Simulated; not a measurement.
Problem. Each is relaxed and computed with PBEsol in a plane-wave PAW code. Which is the only metal?
A) CoAs, NiAs type
B) B6As, R-3m (B on 18h, B on 18h, As on 6c)
C) Cs2TlAsI6, Fm-3m (Cs on 8c, Tl on 4b, As on 4a, I on 24e)
D) NaCl, anti-NiAs type (Cl on the Ni sites, Na on the As sites)

Solution. A, CoAs, NiAs type. CoAs: metal; Cs2TlAsI6: gap 0.61 eV (direct); NaCl: gap 4.38 eV (indirect); B6As: gap 2.62 eV (indirect). Not the usual ambient phase: NaCl, anti-NiAs type. Standing as an ambient phase not checked: CoAs, NiAs type; Cs2TlAsI6, Fm-3m (Cs on 8c, Tl on 4b, As on 4a, I on 24e); B6As, R-3m (B on 18h, B on 18h, As on 6c). All cells were relaxed under the symmetry of their starts (and spin orders); stability against distortions was not tested throughout. Rows with no word on spin ran without spin polarisation. Spin–orbit coupling is left out wherever it is not named.

Potentials: the later of the program's two PAW sets.
